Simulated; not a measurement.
All numbers are computed, without spin polarisation but where a row says otherwise.

```
Ba Ca I
1.0
     5.67651    0.00000    0.00000
     0.00000    8.13065    0.00000
     0.00000    0.00000    5.68109
Ba Ca I
1 1 4
Direct
  0.00000 0.50000 0.50367
  0.50000 0.00000 0.00307
  0.50000 0.76390 0.50362
  0.00000 0.76381 0.00362
  0.50000 0.23610 0.50362
  0.00000 0.23619 0.00362
```

The base run's other keys:
```yaml
kpoints:
  mp_grid: { grid: [2, 2, 2] }
hamiltonian:
  xc: hse06
scf:
  occupations: { method: fixed }
  n_extra_bands: 5
```

It takes 16 iterations with 5171 plane waves at 420 eV and 8 k points, and leaves a mean stress of +0.05 GPa. The gap over this mesh is 3.563 eV. It ran on 4 threads of Arm Neoverse N1, on a shared host.

Outcomes, with energy and stress as changes against the base:
```
                                  setting    outcome  ΔF (meV/atom)  Δ mean stress (GPa)  gap on the mesh (eV)  iterations  wall time
PBE hybrid, exx coeff 0.75, omega 0.3 1/Å  converged              –                 -0.4                 4.752          21       96 s
                       basis.ecutwfc: 750    cut off              –                    –                     –          11    2.7 min
```
A dash marks a value that wasn't obtained or can't be compared. «Cut off» means the job's short time limit, which needn't be the setting's fault. Stress is positive in compression. The base took 69 s. The base's mesh is coarse for a hybrid, so its own values aren't converged.

- PBE hybrid, exx coeff 0.75, omega 0.3 1/Å. That is 75 % exact exchange, screened with ω = 0.3 1/Å, against HSE06's 25 % screened at 0.208 1/Å. The mean stress moves by -0.4 GPa and the gap on the mesh by +1.190 eV (to 4.752). Totals of different functionals aren't comparable.
- basis.ecutwfc: 750. The run had no result when its short time limit came, after 11 iterations (the base needs 16).

Spin-orbit coupling is left out, which matters wherever the heavy atoms make up the band edges.

The program warns that its thresholds are loose for a hybrid's stress.

The meshes of the hybrids are coarse, so their gaps aren't converged to the digits shown.
